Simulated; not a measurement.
The relaxed structure here is a generated cell of Be: the first start was made by placing the elements on the sites of a structure type, and the end was not matched to a known phase here, so it may be hypothetical. Known forms of Be include space group No. 194.

One stationary structure of Be. All values below come from PBEsol (plane waves to 420 eV, PAW, scalar-relativistic).

```cif
data_Be
_chemical_formula_sum 'Be1'
_space_group_name_H-M_alt 'P 1'
_space_group_IT_number 1
_cell_length_a 2.15844
_cell_length_b 2.15844
_cell_length_c 2.15844
_cell_angle_alpha 109.471
_cell_angle_beta 109.471
_cell_angle_gamma 109.471
loop_
_space_group_symop_operation_xyz
  'x, y, z'
loop_
_atom_site_label
_atom_site_type_symbol
_atom_site_fract_x
_atom_site_fract_y
_atom_site_fract_z
_atom_site_occupancy
Be1 Be 0.00000 0.00000 0.00000 1
```

Task: Determine the symmetry and give the standard cell with its independent sites.

Result: Space group Im-3m (No. 229); a = b = c = 2.4924 Å, α = β = γ = 90.00°

| atom | site | symmetry | x | y | z |
|---|---|---|---|---|---|
| Be | 2a | m-3m | 0.0000 | 0.0000 | 0.0000 |

This is the bcc (W type).

Task: Give the shortest distances between elements (the closest pairs, up to four, under 3.6 Å).

Result: Be–Be 2.16 Å.

```json
{
  "volume_per_atom": "7.74 Å³",
  "band_gap": "no gap (metallic)",
  "Density of states at the Fermi level": "about 0.073 states/eV/atom (0.05 eV Fermi–Dirac broadening, 26×26×26 k-mesh)"
}
```

No spin polarisation in the result.

The run could not lower the symmetry of its start; a shaken copy of this end point relaxes with PBEsol to P6₃/mmc (No. 194), 0.10 eV/atom lower.
